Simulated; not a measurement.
Total density of states per atom from the unnamed program at the PBE level (PAW), in 0.25 eV bins, energy from the Fermi level:

```
E (eV) | states/eV/atom
    -7.85 | #### 0.21
    -7.60 | ####### 0.40
    -7.35 | ########## 0.59
    -7.10 | ############## 0.79
    -6.85 | ################ 0.94
    -6.60 | #################### 1.15
    -6.35 | #################### 1.18
    -6.10 | ################### 1.11
    -5.85 | ################## 1.06
    -5.60 | ################# 1.00
    -5.35 | ############# 0.75
    -5.10 | ############### 0.84
    -4.85 | ################### 1.08
    -4.60 | ################## 1.02
    -4.35 | ################## 1.05
    -4.10 | ################### 1.12
    -3.85 | ##################### 1.21
    -3.60 | ###################### 1.24
    -3.35 | ###################### 1.27
    -3.10 | ########################### 1.58
    -2.85 | ############################## 1.73
    -2.60 | ######################## 1.35
    -2.35 | ################## 1.03
    -2.10 | ################## 1.06
    -1.85 | ############### 0.88
    -1.60 | ############### 0.88
    -1.35 | ################### 1.09
    -1.10 | ############### 0.88
    -0.85 | ############### 0.87
    -0.60 | ################# 0.99
    -0.35 | ################# 0.98
    -0.10 | ############## 0.82
     0.15 | ########### 0.65
     0.40 | ############## 0.83
     0.65 | ############### 0.84
     0.90 | ############## 0.83
     1.15 | ################ 0.95
     1.40 | #################### 1.14
     1.65 | ####################### 1.30
     1.90 | ##################### 1.20
     2.15 | ################ 0.94
     2.40 | ########### 0.64
     2.65 | ######### 0.49
     2.90 | ####### 0.41
     3.15 | ###### 0.33
     3.40 | ###### 0.34
     3.65 | ### 0.20
     3.90 | ## 0.14
     4.15 | ### 0.19
     4.40 | ###### 0.35
     4.65 | ###### 0.34
```

Problem. Which of these materials gives this?
A) Ga3Mo, Cu3Au type
B) Ir, fcc (Cu type)
C) B2Ir, P6/mmm (Ir on 1a, B on 2d)
D) IrOs3, Cu3Au type

Solution. D, IrOs3, Cu3Au type. Within 0.5 eV of the Fermi level: Os 5d 77 %, Ir 5d 17 %. Projections are on Löwdin-orthogonalised atomic valence shells; empty p or d shells of many metals are not among them.

Space group Pm-3m (Cu3Au type). The start of the workflow was typed in or built on a structure type; neither database checked (COD, Materials Project) lists it. Whether it is the stable phase at ambient conditions was not checked. The cell was relaxed with PBE under the symmetry of its start; its stability against distortions is not shown here. The run is not spin-polarised. Scalar-relativistic: spin–orbit coupling is off unless named, which matters more the heavier the elements.

Potentials: the earlier of the program's two PAW sets.
